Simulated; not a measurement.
# AcTlS2 in the NaFeO2-type structure

Method: PBEsol, scalar-relativistic; no spin polarisation; PAW, 600 eV, Γ-centred 6×6×6 mesh, 0.05 eV Gaussian smearing. The datasets are the program's generated set soft_2.

```
Tl Ac S
1.0
     2.18950    1.26411    7.23840
    -2.18950    1.26411    7.23840
     0.00000   -2.52821    7.23840
Tl Ac S
1 1 2
Direct
  0.50000 0.50000 0.50000
  0.00000 0.00000 0.00000
  0.26177 0.26177 0.26177
  0.73823 0.73823 0.73823
```

This is a trial structure made by placing the elements on a prototype's sites, so it needn't be the stable form.

The cell above was scaled in volume, and shape and atoms were relaxed at each volume within its symmetry. Energies are counted from the cell above.

The cell is relaxed to zero pressure at this level.

```tsv
V (Å³/atom)	ΔE (meV/atom)	P from the stress (GPa)
28.849	6.15	1.79
29.450	1.33	0.81
30.051	0.00	-0.08
30.652	1.78	-0.86
31.253	6.31	-1.55
```

Task: Do the energies and the pressures agree? Compare −ΔE/ΔV between neighbouring points (1 meV/Å³ = 0.1602 GPa) with the mean of their pressures.

Result: 
```csv
interval (Å³/atom),−ΔE/ΔV (GPa),mean P (GPa)
28.85 to 29.45,1.3,1.3
29.45 to 30.05,0.4,0.4
30.05 to 30.65,-0.5,-0.5
30.65 to 31.25,-1.2,-1.2
```
They differ by 0.01 GPa at most.

Task: What do the two routes give for V0, B0 and B0′?

Result: A third-order Birch–Murnaghan fit of the energies: V0 = 30.00 Å³/atom, B0 = 42 GPa, B0′ = 4.8. A polynomial of P in ln V, with B = −dP/d ln V at P = 0: V0 = 30.00 Å³/atom, B0 = 42 GPa, B0′ = 4.8.

B0·V0 = 41.7 GPa × 30.00 Å³ = 7.81 eV/atom sets the scale: near the minimum ΔE ≈ ½ B0 V0 x², with x = V/V0 − 1, and a pressure of 0.4 GPa squeezes the volume by about 1 %. At the ends of the curve: x = −3.8 % predicts 5.7 meV/atom and the run gives 6.2; x = +4.2 % predicts 6.8 meV/atom and the run gives 6.3. The lopsidedness is anharmonic: atoms resist being pushed together more than being pulled apart.

 Scalar-relativistic only: spin–orbit splittings of the heavy atoms' levels are missing.

Wall times with 4 atoms in the input, where recorded: PBEsol single point, 14 s; PBEsol fixed-volume relaxation (4 runs), 15 to 17 s each. They ran on 4 threads (processor not recorded). The times give a sense of scale, and aren't a controlled comparison. The program was a development build.
